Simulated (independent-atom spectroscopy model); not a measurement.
## X-ray reflectivity of Hf / ZrN / MgO

Model calculation of the specular X-ray reflectivity by Parratt recursion with Névot-Croce roughness and Henke factors; no beam divergence or background; θ is the grazing angle of incidence, not 2θ. Photon energy 8047.8 eV; layers from the top.

```csv
layer,density (g/cm³),thickness (nm),roughness of its top (nm)
Hf,11.59,4.1,0.7
ZrN,6.08,3.88,0.21
MgO,3.58,substrate,0.88
```

(θ (°), log₁₀ R): (0.100, -0.02), (0.150, -0.03), (0.200, -0.04), (0.250, -0.06), (0.300, -0.19), (0.350, -0.33), (0.400, -0.51), (0.450, -0.71), (0.500, -0.95), (0.550, -1.19), (0.600, -1.43), (0.650, -1.64), (0.700, -1.82), (0.750, -1.97), (0.800, -2.12), (0.850, -2.28), (0.900, -2.47), (0.950, -2.70), (1.000, -2.99), (1.050, -3.36), (1.100, -3.87), (1.150, -4.64), (1.200, -4.65), (1.250, -4.17), (1.300, -3.93), (1.350, -3.82), (1.400, -3.78), (1.450, -3.78), (1.500, -3.81), (1.550, -3.86), (1.600, -3.93), (1.650, -4.01), (1.700, -4.10), (1.750, -4.21), (1.800, -4.32), (1.850, -4.45), (1.900, -4.60), (1.950, -4.76), (2.000, -4.94), (2.050, -5.11), (2.100, -5.27), (2.150, -5.37), (2.200, -5.41), (2.250, -5.41), (2.300, -5.38), (2.350, -5.35), (2.400, -5.34), (2.450, -5.33), (2.500, -5.34), (2.550, -5.36)

The reflectivity stays below one half from 0.35° on. Away from its ends the grid shows 2 minima deeper than 0.02 in log₁₀ R, and log₁₀ R is -5.4 at 2.55°.
